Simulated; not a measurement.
Input:

Cr:
```
Cr
1.0
    2.83246     0.00000     0.00000
    0.00000     2.83246     0.00000
    0.00000     0.00000     2.83246
Cr
2
Cartesian
  0.00000   0.00000   0.00000
  1.41623   1.41623   1.41623
```
The run is spin-polarised.

This is the PBE+D3(BJ)-relaxed structure.

Q: All from DFT-PBE+D3(BJ) with PAW potentials, unless another level is named. Estimate the magnetic order.

A: antiferromagnetic.

Space group Im-3m (bcc (W type)). The cell was relaxed with PBE+D3(BJ) under the symmetry of its start, as lowered by the spin order. The final state is antiferromagnetic, chosen from 4 collinear starts compared on coarse meshes (ties went to the first, and starts can fall back to one state), not a proven ground state. Textbook magnetic order: a spin-density-wave antiferromagnet. The pairwise dispersion correction was not fitted to metals.

Potentials: the earlier of the program's two PAW sets.
